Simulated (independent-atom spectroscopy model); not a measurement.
Simulated microprobe data: single-scattering Monte Carlo (8000 tracks, Dirac elastic cross sections, Joy-Luo stopping), k-ratios against notional pure-element standards, absorption on the way out, no fluorescence or Coster-Kronig feeding. H to Be give no line.

Task: At 5 keV and take-off angle 40° a compound of density 5.851 g/cm³ gives the k-ratios Al Kα 0.525, W Mα 0.431. It holds only these elements. What is its simplest formula?

Result: The composition follows by iterating the matrix correction: Al₅W, with mass fractions Al 42.3 %, W 57.7 %. The matrix corrections, mass fraction over k-ratio, are Al 0.81, W 1.34; the escaping fractions of the generated X-rays are Al 0.95, W 0.92.

Run: 0.19 s of CPU time on 1 thread of Intel(R) Xeon(R) Processor @ 2.60GHz (shared host), peak memory 0.87 GiB. The time includes the standards where they had not yet been cached.
